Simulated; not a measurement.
Li₃Ag under strains and displacements

Computed with an electronic-structure code, DFT PBEsol, scalar-relativistic, plane waves, PAW.

Plane waves to 420 eV, a k mesh through Γ of 10×10×10 on the computed 4-atom cell and Gaussian smearing (0.10 eV); no spin polarisation.

Reference cell:

```
CELL_PARAMETERS angstrom
0.00000 3.20195 3.20195
3.20195 0.00000 3.20195
3.20195 3.20195 0.00000
ATOMIC_POSITIONS crystal
Li 0.25000 0.25000 0.25000
Li 0.75000 0.75000 0.75000
Li 0.50000 0.50000 0.50000
Ag 0.00000 0.00000 0.00000
```

Each variant moves atoms of this cell by the vectors given, if any (Å), and then applies a symmetric strain (tensor components, Cartesian axes). The reference cell isn't relaxed at this level. Energies are per atom at zero smearing, counted from the lowest variant. Pressure is positive in compression.

1. strain (xx yy zz yz xz xy, %) -6.93 2.07 2.07 0.00 0.00 0.00
2. strain (xx yy zz yz xz xy, %) 2.51 2.40 3.20 0.00 0.13 0.15; moves: Li1 (0.019, 0.002, 0.029); Li2 (0.031, 0.037, -0.037); Li3 (0.001, 0.035, -0.002); Ag4 (-0.051, -0.074, 0.011)
3. strain (xx yy zz yz xz xy, %) 1.02 -5.66 -4.30 0.00 0.00 0.00; moves: Li1 (-0.227, 0.000, 0.000); Li2 (-0.227, 0.000, 0.000); Li3 (0.080, 0.000, 0.000); Ag4 (0.374, 0.000, 0.000)

| result | ΔE (meV/atom) | P (GPa) | largest force (eV/Å) |
| --- | --- | --- | --- |
| A | 13.8 | -2.07 | 0.17 |
| B | 0.0 | 0.50 | 0.00 |
| C | 167.9 | 6.16 | 1.67 |

Q: Which variant gave which result?

A: A is 2, B is 1, C is 3. The pressure falls as the cell grows: from the smallest volume to the largest the variants are 3, 1, 2.

Timing: 3 timed runs behind this (PBEsol single point; inputs of 4 atoms) needed 7.5 to 84 s of wall time each, on one thread (processor not recorded). Launch command: `dft run input.yaml --threads 1 --pin off --max-ram 1331MiB --backend cpu --events-out ev --progress --plain --runs-dir out`. The program was a development build.
